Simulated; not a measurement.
# Zr2AlSi: what symmetry allows forces and stress to be

```xyz
4
Lattice="3.7782 0.0000 -0.0026 -0.0035 1.8698 5.0340 -0.0035 -1.8698 5.0340" Properties=species:S:1:pos:R:3 pbc="T T T"
Zr    0.1630    0.0000    1.3936
Zr    1.8375    0.0000    8.6972
Al   -0.0663    0.0000    4.3665
Si    1.8302    0.0000    5.6759
```

Theory: DFT PBEsol, scalar-relativistic, plane waves, PAW.

Plane waves to 420 eV, a k mesh through Γ of 12×12×12 on the computed 4-atom cell and Gaussian smearing (0.10 eV); no spin polarisation.

This distorted cell has space group Cm, with 2 operations.

Task: Without a calculation: in which directions can each atom feel a force?

Result: A force must be left unchanged by every operation that keeps its atom in place, so it lies in the space that those operations leave fixed. Atoms that the group maps onto each other feel forces of one size.
```csv
atom,site symmetry,operations at the site,equivalent to atom,allowed force (Cartesian)
Zr1,m,2,1,"in the plane normal to (0.00, 1.00, 0.00)"
Zr2,m,2,2,"in the plane normal to (0.00, 1.00, 0.00)"
Al3,m,2,3,"in the plane normal to (0.00, 1.00, 0.00)"
Si4,m,2,4,"in the plane normal to (0.00, 1.00, 0.00)"
```

That leaves 8 independent force components of 12, tied by 2 conditions that the forces sum to zero, so 6 remain. A relaxation in this cell that keeps the symmetry moves the atoms in these directions alone.

Task: And the stress tensor?

Result: It must be invariant under the point group, which leaves 4 independent components: yz, xy vanish.

Task: Do the computed values obey this?

Result: Yes. Forces (eV/Å):
```
Zr1 -1.784  0.000  1.751
Zr2  0.193  0.000 -1.706
Al3  0.361  0.000 -2.395
Si4  1.229  0.000  2.350
```

Stress (GPa, compression positive, xx yy zz yz xz xy): 12.40 9.06 6.29 0.00 -2.02 0.00. The program imposes the same operations on density, forces and stress, so this confirms the analysis and is no independent test of the calculation.

Time and hardware: the PBEsol single point behind this (4 atoms in its input) took 1.7 min on one thread (processor not recorded). The program was a development build.
